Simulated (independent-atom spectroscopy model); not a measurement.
Rb₄Fe₂S₅: ion backscattering

Material: Rb₄Fe₂S₅, density 3.217 g/cm³ (from a DFT-relaxed cell). Simulated ion backscattering from a thin film (Rutherford cross sections with L'Ecuyer screening, mean atomic weights, no energy loss or resonances); ideal resolution, and atoms about as light as the ion give no peak.

Conditions: 2 MeV ⁴He ions, scattering angle 150°.

```
energy (keV)  assignment  relative intensity  kinematic factor  cross section (b/sr)
        1252           S                22.9            0.6259                 0.370
        1530          Fe                24.6            0.7649                 0.993
        1679          Rb               100.0            0.8395                  2.02
```

Q: How do the shares of the listed intensity compare with the atomic fractions?

A: Rb: 67.8 % of the intensity, 36.4 % of the atoms; Fe: 16.7 % of the intensity, 18.2 % of the atoms; S: 15.5 % of the intensity, 45.5 % of the atoms. The Rutherford cross section grows roughly as Z².
